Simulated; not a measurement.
Input:

LaN:
```
LaN
1.0
   10.54149     0.00000     0.00000
    0.00000     3.70583     0.00000
    0.00000     0.00000     3.70584
La N
4 4
Direct
  0.12683   0.25000   0.24997
  0.37317   0.75000   0.74997
  0.87317   0.75000   0.75003
  0.62683   0.25000   0.25003
  0.86744   0.25000   0.24982
  0.63256   0.75000   0.74982
  0.13256   0.75000   0.75018
  0.36744   0.25000   0.25018
```

This is the PBEsol-relaxed structure.

Task: All from PBEsol (plane waves, PAW), unless another level is named. Estimate the electronic character.

Result: no gap, with almost no states at the Fermi level (zero-gap or semimetallic).

Task: Predict the formation energy from the elements (no fitted shifts).

Result: -1.36 eV/atom.

Space group P4/nmm. The start of the workflow was typed in or built on a structure type; the Crystallography Open Database copy checked does not list it. COD files the formula under space group No. 225, so this cell is another polymorph or a model. Its standing as an ambient phase is unchecked. The cell was relaxed with PBEsol under the symmetry of its start; whether a distortion lowers the energy is not shown. A small band overlap can be real or an error of a semilocal functional. The references are the lowest solids computed at this level, not always the standard phases (solids in place of the gases). Spin–orbit coupling is left out wherever it is not named.

Potentials: the later of the program's two PAW sets.
